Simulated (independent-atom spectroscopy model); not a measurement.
# X-ray reflectivity of W / Al₂O₃ / MgO / MoS₂ / SiC

Model calculation of the specular X-ray reflectivity by Parratt recursion with Névot-Croce roughness and Henke factors; no beam divergence or background; θ is the grazing angle of incidence, not 2θ. Photon energy 17479.3 eV; layers from the top.

```tsv
layer	density (g/cm³)	thickness (nm)	roughness of its top (nm)
W	18.92	9.11	0.73
Al₂O₃	3.74	21.9	0.19
MgO	3.32	43.7	0.92
MoS₂	4.9	5.97	0.25
SiC	3.21	substrate	0.96
```

(θ (°), log₁₀ R): (0.060, -0.02), (0.070, -0.02), (0.080, -0.03), (0.090, -0.03), (0.100, -0.04), (0.110, -0.04), (0.120, -0.05), (0.130, -0.05), (0.140, -0.06), (0.150, -0.06), (0.160, -0.07), (0.170, -0.08), (0.180, -0.09), (0.190, -0.10), (0.200, -0.12), (0.210, -0.13), (0.220, -0.15), (0.230, -0.18), (0.240, -0.21), (0.250, -0.27), (0.260, -0.32), (0.270, -0.41), (0.280, -0.51), (0.290, -0.65), (0.300, -0.86), (0.310, -1.07), (0.320, -1.47), (0.330, -1.88), (0.340, -2.42), (0.350, -2.32), (0.360, -2.02), (0.370, -1.82), (0.380, -1.65), (0.390, -1.59), (0.400, -1.58), (0.410, -1.56), (0.420, -1.64), (0.430, -1.69), (0.440, -1.75), (0.450, -1.93), (0.460, -1.99), (0.470, -2.19), (0.480, -2.51), (0.490, -2.64), (0.500, -3.26), (0.510, -4.22), (0.520, -4.33), (0.530, -3.29), (0.540, -3.17), (0.550, -2.90)

The reflectivity stays below one half from 0.26° on. Away from its ends the grid shows 2 minima deeper than 0.02 in log₁₀ R, and log₁₀ R is -2.9 at 0.55°. Above the critical angle this step would barely resolve the fastest fringes.
